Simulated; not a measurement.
## Is this MgSnO2 stable against decomposition?

Computed with DFT PBE, scalar-relativistic, plane waves, PAW. Settings: cutoff 420 eV, Γ-centred meshes spaced at most about 0.3 Å⁻¹ (2π included), Gaussian smearing. No spin polarisation.

Energies over the elements count from the elements' standard structures at the same level (O₂ as a molecule), with no fitted energy shifts. The references include grey tin.

These are static total energies at zero pressure. No dispersion correction is applied, so the spacing and binding between layers, chains or molecules are poorly described (SnO P4/nmm).

The competitors are the elements and 15 reference phases of this chemical system (from databases or known types, among them Mg15Sn, Mg2Sn, Mg2SnO4, Mg3Sn, Mg9Sn5, MgO, MgO2, MgSn), relaxed at the same level; other known phases may be missing.

The candidate was reached from: a relaxed cell, shaken at random and relaxed again.

```
Mg Sn O
1.0
     3.59543    0.00000    0.00000
     0.00000    3.43179    0.00000
    -1.32710    0.00000    5.13201
Mg Sn O
1 1 2
Direct
  0.49961 0.00000 0.50654
  0.98889 0.50000 0.96589
  0.41941 0.50000 0.30851
  0.09208 0.00000 0.71905
```

The lowest competing mixture at this composition:

```csv
phase,space group,source,share of atoms,ΔE_f (eV/atom)
MgO,Fm-3m (No. 225),Materials Project,0.5000,-2.685
SnO,P4/nmm (No. 129),COD,0.5000,-1.261
```

**Question.** What are the hull's energy here, the candidate's formation energy and its margin?

**Answer.** The hull lies at -1.973 eV/atom, the weighted sum of the last column. The candidate has -1.717 eV/atom, which is 0.26 eV/atom above it. The candidate matches no cell in the subsets of the Crystallography Open Database and the Materials Project at hand. The margin is far too high for a likely synthesis.
